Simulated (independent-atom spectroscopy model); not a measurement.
Calculated thin-foil intensities (RBEB ionisation, xraylib yields and rates) for an ideal detector. Only a fixed set of main lines is modelled (Kα, Kβ; from Sc Lℓ, Lη, Lα, Lβ1-4,6,15, Lγ1-3; from Gd Mα and Mβ, which are rough), and Siegbahn partners within 80 eV are merged at their weighted mean. Lines under 0.5 % are left out. Conditions: 300 keV beam, spectrum up to 20 keV.

Problem. Every element of the compound shows at least one peak. Which elements are present, and in what ratio?

```
energy (keV)  relative intensity
       0.183                 7.1
       0.678                 6.9
       0.693                 1.8
       0.776                78.8
       0.791                22.6
       0.866                 4.4
       4.121                0.90
       4.649                23.1
       5.042                10.3
       5.062                 1.6
       5.143                 2.4
       5.384                 3.8
       5.792                 1.7
       6.069                0.93
       6.925               100.0
       7.649                13.5
```

In this model the signal per atom, relative to the largest, is 0.282 for the peak at 0.183, 1.00 for the peak at 6.925, 0.923 for the peak at 4.649.

Solution. LaCo₄B. Assignments: 0.183 B Kα1,2, 0.678 Co Lℓ, 0.693 Co Lη, 0.776 Co Lα1,2, 0.791 Co Lβ1, 0.866 Co Lβ3,4, 4.121 La Lℓ, 4.649 La Lα1,2, 5.042 La Lβ1, 5.062 La Lβ4, 5.143 La Lβ3, 5.384 La Lβ2,15, 5.792 La Lγ1, 6.069 La Lγ2,3, 6.925 Co Kα1,2, 7.649 Co Kβ1,3. Intensity over signal per atom gives B 7.1/0.282 ≈ 25, Co 100.0/1.00 ≈ 100, La 23.1/0.923 ≈ 25, in the ratio 1 : 4 : 1.
